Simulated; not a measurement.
Li3VS4 in space group P-43m (No. 215; Li on 3d, V on 1a, S on 4e) at seven volumes, LDA in a plane-wave PAW code, atoms relaxed in a fixed cubic cell at each. One row is withheld.

| V (Å³/atom) | P (GPa) |
|---|---|
| 21.564 | ? |
| 22.275 | 0.94 |
| 22.985 | 0.43 |
| 23.696 | -0.01 |
| 24.407 | -0.43 |
| 25.118 | -0.73 |
| 25.829 | -1.03 |

### Question
Fit the shown pressures and predict the withheld one.

### Answer
P = (3/2)B₀(x^(7/2) − x^(5/2))[1 + (3/4)(B′ − 4)(x − 1)] with x = (V₀/V)^(2/3). Least squares on the six rows gives V₀ = 23.660 Å³/atom, B₀ = 13.9 GPa, B′ = 3.89. At V = 21.564, x = 1.0638 and P = 1.54 GPa. The run itself gave 1.55 GPa.

The workflow started from a Materials Project entry (that database holds measured and hypothetical structures alike); the Crystallography Open Database copy checked does not list it. Whether it is the stable phase at ambient conditions was not checked. Symmetry was held in the LDA relaxation; phonons on a q-mesh show no instability. The run is not spin-polarised.

Potentials: the later of the program's two PAW sets.
